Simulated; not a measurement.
The relaxed structure here is a generated cell of Pt: the first start was made by placing the elements on the sites of a structure type, and the end was not matched to a known phase here, so it may be hypothetical. Known forms of Pt include space group No. 225.

One stationary structure of Pt. The numbers are results of r2SCAN (plane waves to 500 eV, PAW, scalar-relativistic), not measurements.

```
CELL_PARAMETERS angstrom
     -1.68851     1.68851     1.35689
      1.68851    -1.68851     1.35689
      1.68851     1.68851    -1.35689
ATOMIC_POSITIONS crystal
  Pt 0.00000 0.00000 0.00000
```

Determine the symmetry and give the standard cell with its independent sites.

Space group I4/mmm (No. 139); a = 3.3770 Å, b = 3.3770 Å, c = 2.7138 Å, α = 90.00°, β = 90.00°, γ = 90.00°

```csv
atom,site,symmetry,x,y,z
Pt,2a,4/mmm,0.0000,0.0000,0.0000
```

This is the AFLOW prototype A_tI2_139_a (A_a).

Give the shortest distances between elements (the closest pairs, up to four, under 3.6 Å).

Pt–Pt 2.71 Å.

| Item | Result |
|---|---|
| Volume per atom | 15.47 Å³ |
| Band gap | zero (metallic) |
| Density of states at the Fermi level | about 1.0 states/eV/atom (0.05 eV Fermi–Dirac broadening, 22×22×22 k-mesh) |

The calculation was run without spin polarisation, so magnetism was not tested.

The run could not lose the symmetry of its start, so the end can be a saddle point.

It was reached from a disturbed copy of a Pm-3m (No. 221) cell (simple cubic type), against which it lies -0.43 eV/atom.
